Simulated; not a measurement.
The relaxed structure here is a generated cell of WC: the first start was made by a random draw of sites in a space group, and the end was not matched to a known phase here, so it may be hypothetical. Known forms of WC include space group No. 187.

One stationary structure of WC. Level of theory: r2SCAN (plane waves to 500 eV, PAW, scalar-relativistic).

```xyz
12
Lattice="3.0087 0.0000 0.0000 0.0000 6.1172 0.0000 -0.0797 0.0000 7.2760" Properties=species:S:1:pos:R:3 pbc="T T T"
C      2.8807     0.0000     5.3166
C      0.6348     3.0586     3.5402
C      2.9404     4.3323     3.4729
C      2.9404     1.7849     3.4729
C      1.3788     4.5813     7.1738
C      1.3788     1.5360     7.1738
W      1.3480     4.6280     5.0165
W      1.3480     1.4892     5.0165
W      1.3957     4.4962     1.9717
W      1.3957     1.6210     1.9717
W      2.9773     0.0000     0.1530
W      2.8880     3.0586     7.0775
```

Q: Find the space group and the Wyckoff positions (tolerance 0.01 Å).

A: Space group Pm (No. 6); a = 3.009 Å, b = 6.117 Å, c = 7.276 Å, α = γ = 90.00°, β = 90.63°

```tsv
atom	site	symmetry	x	y	z
C	1a	m	0.9768	0.0000	0.7307
C	1b	m	0.2239	0.5000	0.4866
C	2c	1	0.9900	0.2918	0.4773
C	2c	1	0.4844	0.2511	0.9859
W	2c	1	0.4663	0.2434	0.6895
W	2c	1	0.4711	0.2650	0.2710
W	1a	m	0.9901	0.0000	0.0210
W	1b	m	0.9857	0.5000	0.9727
```

Q: Give the shortest distances between elements (the closest pairs, up to four, under 3.6 Å).

A: C–C 1.46 Å; C–W 2.08 Å; W–W 2.82 Å.

```yaml
volume_per_atom: 11.16 Å³
density: 14.57 g/cm³
band_gap: zero (metallic)
Density of states at the Fermi level: about 0.36 states/eV/atom (0.05 eV Fermi–Dirac broadening, 15×8×7 k-mesh)
```

No spin polarisation in the result.

It was reached from a disturbed copy of a Pmmm (No. 47) cell, against which it lies -0.58 eV/atom.
